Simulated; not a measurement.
FeS2 (marcasite type, space group Pnnm)

```
FeS2
1.0
    4.43883     0.00000     0.00000
    0.00000     5.40942     0.00000
    0.00000     0.00000     3.38966
Fe S
2 4
Cartesian
  0.00000   0.00000   0.00000
  2.21941   2.70471   1.69483
  0.91564   2.02945   0.00000
  3.13506   0.67526   1.69483
  1.30377   4.73416   1.69483
  3.52319   3.37997   0.00000
```

The slice is a (100) plane (indices of the conventional cell) through the point (0.500, 0.500, 0.500) (fractional), spanned by u = [001] and v = [010] in vectors of this cell: u (3.39 Å) and v (5.41 Å, at 90° to u). It covers one period; positions are fractions (u, v).

Method: PBE (plane waves to 420 eV, PAW, scalar-relativistic). k mesh 8×6×10. Near the nuclei the fields are pseudised (PAW); where an atom keeps semicore shells as valence, they peak there. FeS2 is run without spin polarisation. FeS2 was relaxed with its symmetry unable to fall. Relaxed FeS2 has the space group of a phase filed in the COD or a table of measured cells, and wasn't matched to it further.

Problem. Sketch the valence electron density on this plane as a map.

Solution. 
```
|@%#+-::::::-+#%|
|%#*=-::::::-=*#|
|++=-::::::::-=+|
|---::::..::::--|
|--:::......:::-|
|--::........::-|
|---:..    ..:--|
|---:..    ..:--|
|---:..    ..:--|
|---:..    ..:--|
|=--:..    ..:--|
|=--:..    ..:--|
|=--:..    ..:--|
|---:..    ..:--|
|---:..    ..:--|
|---:..    ..:--|
|---:..    ..:--|
|--::........::-|
|--:::......:::-|
|---::::..::::--|
|++=-::::::::-=+|
|%#*=-::::::-=*#|
|@%#+-::::::-+#%|
|@@%*-::::::-*%@|
```
Scale: ten equal steps from -1.30 (start of ' ') to 1.55 (end of '@'), in the order ' .:-=+*#%@'. Values: log₁₀ of the valence density in e/Å³. The map has 15 points along u (one character each, u = 0 at the left) and 24 along v (v = 0 in the bottom row). The scale is logarithmic, as a density can span decades between atoms and voids.
